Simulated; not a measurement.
Crystals of one space group, with the same sites and like axis ratios (P-6m2), relaxed and computed with plane-wave PAW PBE.

| crystal | a (Å) | V (Å³/atom) | spin order and moments (μB) | B₀ by P(V) fit (GPa) | ΔH_f (eV/atom) |
|---|---|---|---|---|---|
| TiSi | 2.871 | 15.02 | not spin-polarised | 129 | -0.48 |
| VSi | 2.799 | 13.24 | moments vanished | 164 | -0.34 |
| FeSi | 2.736 | 11.36 | ferromagnetic; net 0.36 per atom; largest site about 0.8 | 179 | -0.33 |
| CoSi | 2.737 | 11.31 | moments vanished | 189 | -0.37 |
| ZrSi | 3.162 | 18.75 | not spin-polarised | 102 | -0.40 |
| NbSi | 3.039 | 16.21 | not spin-polarised | 160 | -0.33 |
| HfSi | ___ | ___ | not spin-polarised | ___ | ___ |
| TaSi | 3.046 | 16.09 | not spin-polarised | 176 | -0.28 |

Task: Complete the blanks.

Result: 
- HfSi, a (Å): 3.125
- HfSi, V (Å³/atom): 18.20
- HfSi, B₀ by P(V) fit (GPa): 117
- HfSi, ΔH_f (eV/atom): -0.36

Spin orders computed, not proven ground states: FeSi, P-6m2 (Fe on 1a, Si on 1f) ferromagnetic. Constructed cells (a structure type filled with these elements, in neither database checked): TiSi, P-6m2 (Ti on 1a, Si on 1f); VSi, P-6m2 (V on 1a, Si on 1f); FeSi, P-6m2 (Fe on 1a, Si on 1f); CoSi, P-6m2 (Co on 1a, Si on 1f); ZrSi, P-6m2 (Zr on 1a, Si on 1f); NbSi, P-6m2 (Nb on 1a, Si on 1f); HfSi, P-6m2 (Hf on 1a, Si on 1f); TaSi, P-6m2 (Ta on 1a, Si on 1f). Began spin-polarised and lost the moments: VSi, P-6m2 (V on 1a, Si on 1f); CoSi, P-6m2 (Co on 1a, Si on 1f). All cells were relaxed under the symmetry of their starts (and spin orders); stability against distortions was not tested throughout. Rows with no word on spin ran without spin polarisation. Spin–orbit coupling is left out wherever it is not named.

Potentials: the later of the program's two PAW sets.

Formation energies count from the lowest solids of the elements computed at the same level, not from gases.
